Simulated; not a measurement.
CeO (rock salt, space group No. 225), r²SCAN in a plane-wave PAW code, all energies at zero smearing, with the estimated change up to a 700 eV cutoff added, with one set of potentials and settings (totals compare only within such a set). Cell of 2 atoms (1 Ce, 1 O): -7161.806 eV.

```json
[
 {"element": "Ce", "reference phase": "Fm-3m, 1 atoms in the cell", "E (eV/atom)": "-6589.7028"},
 {"element": "O", "reference phase": "C2/m, 4 atoms in the cell, spin-polarised", "E (eV/atom)": "-566.0281"}
]
```

Formation energy per atom, worked out: (-7161.806 − 1×(-6589.7028) − 1×(-566.0281))/2 = -3.037 eV/atom (-293 kJ per mol of atoms), at 0 K, without zero-point energy or fitted corrections.

The workflow started from a Materials Project entry (that database holds measured and hypothetical structures alike); the Crystallography Open Database copy checked does not list it. Whether it is the stable phase at ambient conditions was not checked. The cell was relaxed with r²SCAN under the symmetry of its start; of distortions, only those at the zone centre were tested. No spin polarisation was allowed. The 4f shell is in the valence. No Hubbard U is applied. The references are the lowest solids computed at this level, not always the standard phases (solids in place of the gases). Spin–orbit coupling is left out wherever it is not named.

Potentials: the later of the program's two PAW sets.
